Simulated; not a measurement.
Task: Monolayer Mo2H2NO2 (M2XT2 MXene (hcp sites)-type, P-3m1 in the vacuum cell, 7 atoms) is relaxed with the unnamed program at the PBE level (PAW). What in-plane lattice and thickness result?

Result: a = 3.021 Å; 7.21 Å between the outermost nuclei.

Electronic character: metallic. Work function: 1.91 eV. Gap with spin–orbit coupling: none. Highest zone-centre frequency: 3500 cm⁻¹. Dynamical stability at Γ: no clearly imaginary mode.

The layer was typed in or built on a layer type; whether it exists free-standing was not checked. The cell was relaxed with PBE under the symmetry of its start. The workflow began spin-polarised and lost its moments. No Hubbard U is applied. As this level gives no gap, phonon frequencies hold no LO–TO term and depend on the k-mesh and smearing (Fermi–Dirac, 0.1 eV here). Scalar-relativistic: spin–orbit coupling is off unless named, which matters more the heavier the elements.

Potentials: the later of the program's two PAW sets.
